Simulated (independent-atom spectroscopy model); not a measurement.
# X-ray fluorescence of Na₂Zn₂O₃

Material: Na₂Zn₂O₃, density 4.128 g/cm³ (from a cell in the Crystallography Open Database). Calculated with the Sherman equation for a thick sample under monochromatic light: primary fluorescence only, ideal detector. Only a fixed set of main lines is modelled (Kα, Kβ; from Sc Lℓ, Lη, Lα, Lβ1-4,6,15, Lγ1-3; from Gd Mα and Mβ, which are rough), and Siegbahn partners within 80 eV are merged at their weighted mean. Lines under 1 keV or 0.3 % are left out.

Input settings:

```yaml
task: "xrf"
elements: ["Na", "Zn", "O"]
counts: [2, 2, 3]
density: 4.128   # g/cm^3
photon_energy: 40.0   # keV
incidence_angle: 60   # deg
take_off_angle: 40   # deg
```

Conditions: 40 keV photons, incidence 60°, take-off 40° from the surface.

| energy (keV) | assignment | relative intensity | depth (μm) |
| --- | --- | --- | --- |
| 8.631 | Zn Kα1,2 | 100.0 | 42 |
| 9.572 | Zn Kβ1,3 | 17.9 | 55 |

The depth is the 1/e sampling depth of each line in this geometry.

No peak is listed for Na, O: its lines are not excited, lie outside the range or fall under the cut.
